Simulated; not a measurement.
AlB2:
```
CELL_PARAMETERS angstrom
      2.99547     0.00000     0.00000
     -1.49773     2.59415     0.00000
      0.00000     0.00000     3.26216
ATOMIC_POSITIONS crystal
  Al 0.00000 0.00000 0.00000
  B  0.66667 0.33333 0.50000
  B  0.33333 0.66667 0.50000
```

Relaxed with r²SCAN.

Map the electron localisation function on the plane through (0.000, 0.000, 0.000) spanned by u = [0, 0, 1] and v = [1, -1, 0] in lattice vectors, from the unnamed program at the r²SCAN level (PAW).

x is the fraction of u, y of v (the angle between them is 90°; rows are the nearest grid lines); atoms in the plane: Al at (0.00, 0.00), B at (0.50, 0.67), B at (0.50, 0.33).
```
y \ x   0.000  0.0625  0.188  0.250  0.375  0.438  0.562  0.625  0.750  0.812  0.938   1.00
------  -----  ------  -----  -----  -----  -----  -----  -----  -----  -----  -----  -----
1.00    0.016   0.038  0.026  0.094  0.092  0.067  0.067  0.092  0.094  0.026  0.038  0.016
0.923   0.008   0.012  0.178  0.286  0.221  0.180  0.180  0.221  0.286  0.178  0.012  0.008
0.846   0.181   0.247  0.529  0.562  0.520  0.493  0.493  0.520  0.562  0.529  0.247  0.181
0.769   0.284   0.331  0.552  0.618  0.545  0.430  0.430  0.545  0.618  0.552  0.331  0.284
0.692   0.231   0.272  0.512  0.562  0.170  0.015  0.015  0.170  0.562  0.512  0.272  0.231
0.615   0.241   0.283  0.526  0.594  0.322  0.118  0.118  0.322  0.594  0.526  0.283  0.241
0.538   0.285   0.328  0.579  0.691  0.811  0.832  0.832  0.811  0.691  0.579  0.328  0.285
0.462   0.285   0.328  0.579  0.691  0.811  0.832  0.832  0.811  0.691  0.579  0.328  0.285
0.385   0.241   0.283  0.526  0.594  0.322  0.118  0.118  0.322  0.594  0.526  0.283  0.241
0.308   0.231   0.272  0.512  0.562  0.170  0.015  0.015  0.170  0.562  0.512  0.272  0.231
0.231   0.284   0.331  0.552  0.618  0.545  0.430  0.430  0.545  0.618  0.552  0.331  0.284
0.154   0.181   0.247  0.529  0.562  0.520  0.493  0.493  0.520  0.562  0.529  0.247  0.181
0.0769  0.008   0.012  0.178  0.286  0.221  0.180  0.180  0.221  0.286  0.178  0.012  0.008
0.000   0.016   0.038  0.026  0.094  0.092  0.067  0.067  0.092  0.094  0.026  0.038  0.016
```

The density is the valence pseudo-density with augmentation charge, so density and ELF within about 1 Å of a nucleus are not all-electron values.

Space group P6/mmm. The cell was relaxed with r²SCAN under the symmetry of its start; of distortions, only those at the zone centre were tested.

Potentials: the later of the program's two PAW sets.
